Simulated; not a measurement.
Polymorphs of MgIn$_{2}$O$_{4}$, each relaxed with PBEsol (plane waves, PAW):

A: spinel (Fd-3m), with the normal cation order (Mg tetrahedral, In octahedral); real MgIn$_{2}$O$_{4}$ is largely an inverse spinel
a = b = c = 8.9508 Å, α = β = γ = 90.00°

```csv
atom,site,symmetry,x,y,z
In,16c,.-3m,0.1250,0.1250,0.1250
Mg,8b,-43m,0.5000,0.5000,0.5000
O,32e,.3m,0.3689,0.3689,0.3689
```

B: I-4
a = b = 4.771 Å, c = 9.896 Å, α = β = γ = 90.00°

```tsv
atom	site	symmetry	x	y	z
In	2b	-4..	0.0000	0.0000	0.5000
In	2d	-4..	0.5000	0.0000	0.2500
Mg	2a	-4..	0.0000	0.0000	0.0000
O	8g	1	0.2817	0.2346	0.3891
```

Q: Order them by energy per atom at 0 K (lowest first) at the level PBEsol.

A: A (+0 meV/atom), B (+238 meV/atom)

Q: Give each one's gap.

A: A 1.92 eV; B 1.40 eV.

Constructed cells (a structure type filled with these elements, in neither database checked): B. Built on a structure type that need not be the filed one of that space group: A. Standing as an ambient phase not checked: A. Unstable at this level: B. All cells were relaxed under the symmetry of their starts (and spin orders); stability against distortions was not tested throughout. Scalar-relativistic: spin–orbit coupling is off unless named, which matters more the heavier the elements.

Energies hold the estimated change up to a 700 eV cutoff; steps of a few meV lie near the error of the meshes.

Potentials: the earlier of the program's two PAW sets. The files were generated under PBE; for other functionals the program regenerates the frozen cores, and for LDA and PBEsol the local potential too.
